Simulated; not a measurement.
SiW₃:
```
CELL_PARAMETERS angstrom
      0.00000     3.09342     3.09342
      3.09342     0.00000     3.09342
      3.09342     3.09342     0.00000
ATOMIC_POSITIONS crystal
  Si 0.00000 0.00000 0.00000
  W  0.50000 0.50000 0.50000
  W  0.25000 0.25000 0.25000
  W  0.75000 0.75000 0.75000
```

Relaxed with PBEsol. Special points in fractions of this cell's reciprocal vectors: Γ (0.000, 0.000, 0.000); X (0.500, 0.000, 0.500); U (0.625, 0.250, 0.625); K (0.375, 0.375, 0.750); L (0.500, 0.500, 0.500); W (0.500, 0.250, 0.750).

Q: List the band energies nearest the Fermi level at these points for DFT-PBEsol with spin–orbit coupling with PAW potentials.

A: In eV from the Fermi level; about four levels below and three above (degenerate sets whole), none deeper than 8.9 eV; points with the same levels are listed once.

```json
[
 {"k": "Γ", "below": "-2.14 -2.14 -2.14 -2.14", "above": "0.06 0.06 1.70 1.70 1.70 1.70"},
 {"k": "X", "below": "-1.20 -1.20 -0.05 -0.05", "above": "0.33 0.33 1.14 1.14"},
 {"k": "U", "below": "-0.85 -0.85 -0.59 -0.59", "above": "0.00 0.00 0.69 0.69"},
 {"k": "L", "below": "-0.74 -0.74 -0.59 -0.59", "above": "1.80 1.80 2.19 2.19"},
 {"k": "W", "below": "-1.46 -1.46 -0.66 -0.66", "above": "0.33 0.33 1.16 1.16"}
]
```

Space group Fm-3m. The cell is a constructed one: a structure type filled with these elements; neither database checked (COD, Materials Project) lists it. Whether it is the stable phase at ambient conditions was not checked. The PBEsol relaxation kept the symmetry of its start; its stability against distortions is not shown here. No spin polarisation was allowed.

Potentials: the earlier of the program's two PAW sets. The files were generated under PBE; for other functionals the program regenerates the frozen cores, and for LDA and PBEsol the local potential too.
